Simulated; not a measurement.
Field gradients at the nuclei in BiTe

The cell is a structure deposited in the COD, its atoms then relaxed with PBE in this cell.

Space group P-3m1 (No. 164); a = 4.4220, c = 24.0500 Å, γ = 120.00°.

```
site  Wyckoff  site symmetry       x       y       z
 Bi1       2c            3m.  0.0000  0.0000  0.1248
 Bi3       2d            3m.  0.3333  0.6667  0.2916
 Bi5       2d            3m.  0.6667  0.3333  0.4650
 Te7       2d            3m.  0.3333  0.6667  0.0536
 Te9       2d            3m.  0.6667  0.3333  0.2087
Te11       2c            3m.  0.0000  0.0000  0.3636
```

One atom of each set is listed.

Computed with an electronic-structure code: DFT, LDA, plane waves and PAW, scalar-relativistic, 420 eV cutoff, Γ-centred 11×11×2 k-points, Fermi–Dirac smearing 0.05 eV.

V_zz is the principal component of the electric field gradient with the largest magnitude, η = (V_xx − V_yy)/V_zz and C_Q = eQV_zz/h.

Bi-209: I = 9/2, Q = -516.0 mb. Quadrupole moments are those of Pyykkö's year-2017 table.

Problem. What field gradients does the calculation give at each kind of site?

Solution. 

```csv
site,atoms,first shell,"V_xx, V_yy, V_zz (10²¹ V/m²)",η,C_Q (MHz)
Bi1,2,6 Te at 3.07–3.25 Å,"-0.44, -0.44, 0.88",0.00,-10.9
Bi3,2,6 Te at 3.08–3.24 Å,"-1.32, -1.32, 2.64",0.00,-33.0
Bi5,2,"3 Bi at 3.06 Å, 3 Te at 3.53 Å","-3.41, -3.41, 6.82",0.00,-85.0
Te7,2,"3 Bi at 3.07 Å, 3 Te at 3.63 Å","0.55, 0.55, -1.10",0.00,–
Te9,2,6 Bi at 3.24–3.25 Å,"-4.00, -4.00, 8.00",0.00,–
Te11,2,6 Bi at 3.08–3.53 Å,"-0.26, -0.26, 0.53",0.00,–
```

An axis of threefold or higher order runs through Bi1, Bi3, Bi5, Te7, Te9 and Te11, so V_zz lies along it and η is zero.

Te has no stable isotope with a ground-state quadrupole moment in the table, so no C_Q is given.

Spin–orbit coupling is left out, which by the program's warning shifts gradients at and beside heavy atoms such as Bi by some per cent, and by up to a factor of two. With a gap of 0.16 eV under a smearing of 0.05 eV the band edges are partly filled, so small gradients can hang on the smearing and the k-mesh.

Time and hardware: the run behind this (12 atoms in its input) took 41 s (wall time) on 4 threads of Intel Xeon Platinum 8259CL (Skylake/Cascade Lake), with a peak memory of 1.9 GiB. The command was `dft run input.yaml --threads 4 --pin off --max-ram 8192MiB --backend cpu --events-out ev --progress --plain --runs-dir out`. The host was shared, so the time is rough. The program was a development build.
